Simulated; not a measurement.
Values for one crystal, relaxed and computed with PBEsol in a plane-wave PAW code; other levels are named.

* **Volume per atom**: 10.95 Å³
* **Electronic character**: metallic (no gap)
* **Bulk modulus (Birch–Murnaghan fit)**: 276 GPa
* **Formation energy from the elements (no fitted shifts)**: 1.49 eV/atom
* **Density of states at the Fermi level**: 0.42 states/eV per atom (mean over ±0.08 eV)
* **Debye temperature from the elastic constants**: 318 K
* **Pressure derivative B′**: 5.2

Question: Pick the material that matches.
A. PtC, P-6m2 (Pt on 1a, C on 1d)
B. SnGe, P-6m2 (Sn on 1a, Ge on 1f)
C. BAs, P-6m2 (B on 1a, As on 1f)
D. WN, P-6m2 (N on 1a, W on 1d)

Answer: A, PtC, P-6m2 (Pt on 1a, C on 1d)

The start of the workflow was typed in or built on a structure type; neither database checked (COD, Materials Project) lists it. Its standing as an ambient phase is unchecked. The cell was relaxed with PBEsol under the symmetry of its start. At this level the phase is dynamically unstable (imaginary phonons). The run is not spin-polarised. Its formation energy is positive at this level, so the cell may be metastable or incomplete. As this level gives no gap, shear constants depend on the k-mesh and smearing (Fermi–Dirac, 0.1 eV here). On the denser mesh and wider smearing of the elastic run this cell carries a stress of 0.3 GPa. The references are the lowest solids computed at this level, not always the standard phases. Scalar-relativistic: spin–orbit coupling is off unless named, which matters more the heavier the elements.

Potentials: the earlier of the program's two PAW sets. The files were generated under PBE; for other functionals the program regenerates the frozen cores, and for LDA and PBEsol the local potential too.
